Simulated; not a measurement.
hypothetical NbAs (CsCl type)

```
NbAs
1.0
    3.18021     0.00000     0.00000
    0.00000     3.18021     0.00000
    0.00000     0.00000     3.18021
Nb As
1 1
Direct
  0.00000   0.00000   0.00000
  0.50000   0.50000   0.50000
```

The slice is a {100} plane (indices of the conventional cell) through the point (0.500, 0.500, 0.500) (fractional), which is the origin u = v = 0 of the map, spanned by u = [100] and v = [010] in vectors of this cell: u (3.18 Å) and v (3.18 Å, at 90° to u). It covers one period; positions are fractions (u, v).

The numbers are results of PBEsol (plane waves to 420 eV, PAW, scalar-relativistic), not measurements. k mesh 15×15×15. These are valence fields of a PAW run, semicore shells included where kept as valence: close to a nucleus they are smooth pseudo fields. NbAs is run without spin polarisation. NbAs was placed on the CsCl prototype; in this space group it isn't among the measured cells at hand, so it is a hypothetical phase, unless it forms under other conditions. NbAs was relaxed with its symmetry unable to fall.

Q: Predict the map of the electron localisation function (ELF) on the slice.

A: 
```
|xxxxxx--##@@%%**--..  ..--**%%@@##--xxxx|
|xxxxxx++%%@@%%##==..  ..==##%%@@%%++xxxx|
|xx--++%%@@@@%%##==..  ..==##%%@@@@%%++--|
|####%%@@@@@@%%**==......==**%%@@@@@@%%##|
|%%@@@@@@@@@@%%**--::..::--**%%@@@@@@@@@@|
|%%%%%%%%%%%%##++--::::::--++##%%%%%%%%%%|
|****####****++==----------==++****####**|
|----======----------------------======--|
|..........::::----======----::::........|
|        ....::----======----::....      |
|..........::::----======----::::........|
|----======----------------------======--|
|****####****++==----------==++****####**|
|%%%%%%%%%%%%##++--::::::--++##%%%%%%%%%%|
|%%@@@@@@@@@@%%**--::..::--**%%@@@@@@@@@@|
|####%%@@@@@@%%**==......==**%%@@@@@@%%##|
|xx--++%%@@@@%%##==..  ..==##%%@@@@%%++--|
|xxxxxx++%%@@%%##==..  ..==##%%@@%%++xxxx|
|xxxxxx--##@@%%**--..  ..--**%%@@##--xxxx|
|xxxxxxxx##%%%%**--..  ..--**%%%%##xxxxxx|
```
Scale: ten equal steps from 0.19 (start of ' ') to 0.64 (end of '@'), in the order ' .:-=+*#%@'. Values: electron localisation function (ELF). The map has 20 points along u (two characters each, u = 0 at the left) and 20 along v (v = 0 in the bottom row). Points within 0.5 Å of a nucleus are blanked (x), as the pseudised field means little there.
